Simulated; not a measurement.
With DFT-LDA with PAW potentials, MgTe in the hexagonal phase (P6_3mc; Mg on 2a, Mg on 2b, Te on 2a, Te on 2b) relaxes to a = 4.506 Å, c = 14.689 Å. Mg on 2a has 4 nearest neighbours from 2.76 Å (tetrahedral); Mg on 2b has 4 nearest neighbours from 2.76 Å (tetrahedral); Te on 2a has 4 nearest neighbours from 2.76 Å (tetrahedral); Te on 2b has 4 nearest neighbours from 2.76 Å (tetrahedral). Against the elements it lies at -0.84 eV/atom, with no fitted shifts.

It is gapped at this level: 2.40 eV (direct). The valence maximum lies at Γ and the conduction minimum at Γ. The electron mass is 0.16 mₑ (isotropic). The hole mass is 0.15 along z (mₑ).

The bulk modulus is 38.7 GPa. The relaxed-ion elastic constants in GPa are C11 = 56.1, C12 = 32.6, C13 = 27.5, C33 = 60.9, C44 = 10.4. The elastic constants imply a Debye temperature near 185 K. Without the LO–TO term the highest mode at Γ lies at 282 cm⁻¹.

A made-up cell: these elements were put on the sites of a structure type; the Crystallography Open Database files this formula in space group No. 186, but the cells were not matched. Its standing as an ambient phase is unchecked. Symmetry was held in the LDA relaxation; its stability against distortions is not shown here. The references are the lowest solids computed at this level, not always the standard phases. Spin–orbit coupling is left out wherever it is not named.

Potentials: the later of the program's two PAW sets.
